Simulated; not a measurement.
CsCl-type CmTl

The computed numbers are results of PBE, scalar-relativistic (collinear spin) in a plane-wave PAW code at 420 eV, 10×10×10 k-mesh, Gaussian smearing of 0.05 eV; PAW files: the program's generated set soft_2.

```xyz
2
Lattice="3.8653 0.0000 0.0000 0.0000 3.8653 0.0000 0.0000 0.0000 3.8653" Properties=species:S:1:pos:R:3 pbc="T T T"
Cm    0.0000    0.0000    0.0000
Tl    1.9327    1.9327    1.9327
```

This is a trial structure made by placing the elements on a prototype's sites, so it needn't be the stable form.

The geometry is fixed. Moments are started on Cm in several ways. q is the propagation vector of an order in a doubled cell, in units of this cell's reciprocal vectors; doubled cells take an equivalent mesh or are counted from a ferromagnetic run in the same cell, unless said otherwise. Energies count from the first row, the state in which the cell was relaxed.

The starts:
- ferromagnetic
- no spin polarisation
- antiparallel, q = (0, 0, 1/2)
- antiparallel, q = (0, 1/2, 1/2)
- antiparallel, q = (1/2, 1/2, 1/2)

Q: Which start ends lowest?

A: Lowest: ferromagnetic.

```csv
start,largest typed moment (μB),ΔE (meV/atom),gap on the mesh (eV),P (GPa),final spin moments (μB)
ferromagnetic,7.60,0.0,metal,0.0,Cm 6.87
no spin polarisation,0.00,2406.7,metal,-3.7,none
"antiparallel, q = (0, 0, 1/2)",7.00,4.4,metal,0.3,"Cm 6.91, -6.91"
"antiparallel, q = (0, 1/2, 1/2)",7.00,42.4,metal,0.7,"Cm 6.87, -6.87"
"antiparallel, q = (1/2, 1/2, 1/2)",7.00,41.9,metal,0.7,"Cm 6.83, -6.83"
```

The program noted a lower state or an instability beside: antiparallel, q = (0, 0, 1/2); antiparallel, q = (0, 1/2, 1/2); antiparallel, q = (1/2, 1/2, 1/2). The lower rows of the table may be what it saw.

The row without spin polarisation prices the pairing of the open shell's electrons, not a magnetic ordering energy.

Only orders that fit these small cells were tried, so the real crystal's order may be another.

Without a U the 5f levels of Cm lie too near the Fermi level, so their share of the states there, and what hangs on it, is overstated. Spin–orbit coupling is left out. Site moments are of spin, integrated over atomic spheres.

A lower state of the open shells can't be excluded.

Cost: 7 of the runs behind this (inputs of 2 to 4 atoms) needed 2.1 to 27 s of wall time each (median 12 s), on 2 threads (processor not recorded). The program was a development build.
